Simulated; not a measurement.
# BiPd: relaxation

input.yaml:

```yaml
crystal:
  lattice:
    - [0.0, 3.08232, 3.08232]
    - [3.08232, 0.0, 3.08232]
    - [3.08232, 3.08232, 0.0]
  atoms:
    - { symbol: Pd, position: [0.0, 0.0, 0.0] }
    - { symbol: Bi, position: [0.5, 0.5, 0.5] }
  symmetry: { tolerance: 0.0003 }
kpoints:
  mp_grid: { grid: [8, 8, 8], shift: [0, 0, 0] }
magnetization:
  noncollinear: true
  spin_orbit: true
scf:
  occupations: { method: methfessel_paxton, width: 0.1029 }
  lower_state_search: "off"
hamiltonian:
  pseudopotentials: { kind: paw_fr }
  xc: pbesol
basis:
  ecutwfc: 420
  fft_grid_basis: typed
relax:
  max_steps: 80
  cell: { p_target: 0.0 }
output:
  forces: true
  stress: true
  eigenvalues: true
  bader: true
  populations: true
  elf: true
  write_potential: true
  volumetric_format: npy
  dos:
    e_range: [-12, 8]
    de: 0.05
    projected: { site_lists: { Bi: [Bi], Pd: [Pd] } }
    method: { smearing: { sigma: 0.1, scheme: gaussian } }
checkpoint:
  read: saved_state
```

Run with:

```bash
dft run input.yaml --threads 2 --pin off --max-ram 2560MiB --backend cpu --events-out ev --progress --plain --runs-dir out
```

Origin of the cell: a known structure type with other elements, at an estimated volume, so it need not be a known compound.

The saved state is a converged single point of the same cell.

Steps («new basis» is an SCF on plane waves selected anew at the same cell):

| step | ΔF (meV/atom) | max force component (eV/Å) | P (GPa) | volume (Å³) | SCF iterations | step was |
| --- | --- | --- | --- | --- | --- | --- |
| 1 | 0.0 | 0.000 | -12.63 | 58.57 | 7 | accepted |
| 2 | -282.6 | 0.000 | -8.47 | 50.41 | 7 | accepted |
| 3 | -357.5 | 0.000 | 4.10 | 43.05 | 7 | accepted |
| 4 | -367.0 | 0.000 | -0.96 | 45.21 | 6 | accepted |
| 5 | -367.8 | 0.000 | -0.02 | 44.76 | 5 | accepted |
| 6 | -366.3 | 0.000 | -0.02 | 44.76 | 7 | new basis |

The starting structure.

Space group Fm-3m (No. 225); the run's cell has a = 4.359 Å, b = 4.359 Å, c = 4.359 Å, α = 60.00°, β = 60.00°, γ = 60.00°. Shortest distances: Bi–Pd 3.08 Å.

After:

Space group Fm-3m (No. 225); the run's cell has a = 3.985 Å, b = 3.985 Å, c = 3.985 Å, α = 60.00°, β = 60.00°, γ = 60.00°. Shortest distances: Bi–Pd 2.82 Å.

```
CELL_PARAMETERS angstrom
0.00000 2.81801 2.81801
2.81801 0.00000 2.81801
2.81801 2.81801 0.00000
ATOMIC_POSITIONS crystal
Pd 0.00000 0.00000 0.00000
Bi 0.50000 0.50000 0.50000
```

```
Free energy lowered by                                                                 : 366.3 meV/atom
Volume change                                                                          : -23.58 %
Final pressure                                                                         : -0.02 GPa
Relaxation steps listed                                                                : 6
Formation energy (elements under the same functional, gases as molecules, uncorrected) : -0.074 eV/atom
```

Caveats: no moments, though an odd count or open d shells may carry them; the relaxation held the start's symmetry, so the end may be a saddle point.

Time: 78 s on 2 threads of Arm Neoverse N1, on a shared host, peak memory 0.56 GiB, from a saved density.
